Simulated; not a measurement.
AlB₂:
```
CELL_PARAMETERS angstrom
      2.99502     0.00000     0.00000
     -1.49751     2.59376     0.00000
      0.00000     0.00000     3.26113
ATOMIC_POSITIONS crystal
  Al 0.00000 0.00000 0.00000
  B  0.66667 0.33333 0.50000
  B  0.33333 0.66667 0.50000
```

Relaxed with r²SCAN.

### Question
Map the electron localisation function on the plane through (0.000, 0.000, 0.000) spanned by u = [0, 0, 1] and v = [1, -1, 0] in lattice vectors, from DFT-r²SCAN with PAW potentials.

### Answer
x is the fraction of u, y of v (the angle between them is 90°; rows are the nearest grid lines); atoms in the plane: Al at (0.00, 0.00), B at (0.50, 0.67), B at (0.50, 0.33).
```
|+   ...   ...   +|
|    .... ....    |
|   :--::.::--:   |
| .:=++==-==++=:. |
|-=+*###***###*+=-|
|--+*##*+=+*##*+--|
|--=*#*=...=*#*=--|
|:-=**+:   :+**=-:|
|:-=**+.   .+**=-:|
|:-=*#*-. .-*#*=-:|
|--+*#%#***#%#*+--|
|--+*%@@@@@@@%*+--|
|--+*%@@@@@@@%*+--|
|--+*#%#***#%#*+--|
|:-=*#*-. .-*#*=-:|
|:-=**+.   .+**=-:|
|:-=**+:   :+**=-:|
|--=*#*=...=*#*=--|
|--+*##*+=+*##*+--|
|-=+*###***###*+=-|
| .:=++==-==++=:. |
|   :--::.::--:   |
|    .... ....    |
|+   ...   ...   +|
```
Scale: ten equal steps from 0.000 (start of ' ') to 0.838 (end of '@'), in the order ' .:-=+*#%@'; x runs from 0.000 to 1.00, y from 0.000 (bottom) to 1.00 (top).

The density is the valence pseudo-density with augmentation charge, so density and ELF within about 1 Å of a nucleus are not all-electron values.

Space group P6/mmm. The cell was relaxed with r²SCAN under the symmetry of its start.

Potentials: the earlier of the program's two PAW sets. The files were generated under PBE; for other functionals the program regenerates the frozen cores, and for LDA and PBEsol the local potential too.
